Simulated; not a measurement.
In r²SCAN in a plane-wave PAW code, InPd in the CsCl type structure (Pm-3m) relaxes to a = 3.267 Å. Its formation energy from the elements is -0.57 eV/atom, with no fitted shifts.

Electronic character: metallic (no gap). Gap from r²SCAN with spin–orbit coupling: none (metallic).

The bulk modulus is 132 GPa. The relaxed-ion elastic constants in GPa are C11 = 156, C12 = 121, C44 = 55.6. The elastic constants imply a Debye temperature near 236 K. The highest mode at Γ lies at 17.3 meV. Bader charges are In +0.62, Pd -0.62 e.

The cell was relaxed with r²SCAN under the symmetry of its start; of distortions, only those at the zone centre were tested. No spin polarisation was allowed. As this level gives no gap, shear constants depend on the k-mesh and smearing (Fermi–Dirac, 0.1 eV here). The references are the lowest solids computed at this level, not always the standard phases. Spin–orbit coupling is left out wherever it is not named.

Potentials: the later of the program's two PAW sets.
